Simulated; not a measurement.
RbI:
```cif
data_IRb
_chemical_formula_sum 'Rb1 I1'
_space_group_name_H-M_alt 'P 1'
_space_group_IT_number 1
_cell_length_a 5.29489
_cell_length_b 5.29489
_cell_length_c 5.29489
_cell_angle_alpha 60.000
_cell_angle_beta 60.000
_cell_angle_gamma 60.000
loop_
_space_group_symop_operation_xyz
  'x, y, z'
loop_
_atom_site_label
_atom_site_type_symbol
_atom_site_fract_x
_atom_site_fract_y
_atom_site_fract_z
_atom_site_occupancy
Rb1 Rb 0.00000 0.00000 0.00000 1
I1 I 0.50000 0.50000 0.50000 1
```

Relaxed with PBE.

**Question.** Decompose the optical modes at the zone centre into irreducible representations, and say which are infrared and Raman allowed.

**Answer.** Point group m-3m: Γ_opt = T1u. Infrared: T1u. Raman: none.

**Question.** Assign frequencies (DFPT, plane-wave PAW PBE; without the LO–TO term).

**Answer.** T1u 65 cm⁻¹.

Space group Fm-3m (rock salt). The PBE relaxation kept the symmetry of its start; phonons on a q-mesh show no instability. Scalar-relativistic: spin–orbit coupling is off unless named, which matters more the heavier the elements.

Potentials: the later of the program's two PAW sets.
